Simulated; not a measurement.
Here is the system:

Co:
```xyz
4
Lattice="2.4948 0.0000 0.0000 -1.2474 2.1606 0.0000 0.0000 0.0000 8.0829" Properties=species:S:1:pos:R:3 pbc="T T T"
Co     0.0000     0.0000     0.0000
Co     0.0000     0.0000     4.0414
Co     0.0000     1.4404     2.0207
Co     1.2474     0.7202     6.0622
```
The run is spin-polarised.

This is the PBE-relaxed structure.

All from PBE in a plane-wave PAW code, unless another level is named. Estimate the magnetic order.

ferromagnetic.

Space group P6_3/mmc (dhcp (α-La type)). The first step of the workflow began from a Materials Project structure, measured or hypothetical. Its sites differ from those of the usual phase in this space group: another stacking or structure type. The PBE relaxation kept the symmetry of its start; whether a distortion lowers the energy is not shown. The final state is ferromagnetic, chosen from 5 collinear starts compared on coarse meshes (ties went to the first, and starts can fall back to one state), not a proven ground state.

Potentials: the earlier of the program's two PAW sets.
